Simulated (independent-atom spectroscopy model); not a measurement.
## NaIO₄: electron backscattering and penetration

Material: NaIO₄, density 4.205 g/cm³ (from a cell in the Crystallography Open Database). Monte Carlo simulation with 6000 electron tracks, free-atom Dirac elastic cross sections and the Joy-Luo stopping power; no straggling, secondaries or channelling.

Beam tilt 0° from the normal.

| beam (keV) | backscatter coefficient | mean exit energy / beam energy | depth holding 99 % of tracks (nm) | median deposition depth (nm) | radius holding 90 % of exits (nm) |
| --- | --- | --- | --- | --- | --- |
| 10 | 0.29 | 0.69 | 710 | 220 | 380 |
| 15 | 0.28 | 0.69 | 1300 | 440 | 750 |
| 25 | 0.29 | 0.69 | 3100 | 1000 | 1800 |

Run: 1.4 s of CPU time on 1 thread of Intel(R) Xeon(R) Processor @ 2.60GHz (shared host), peak memory 0.87 GiB.
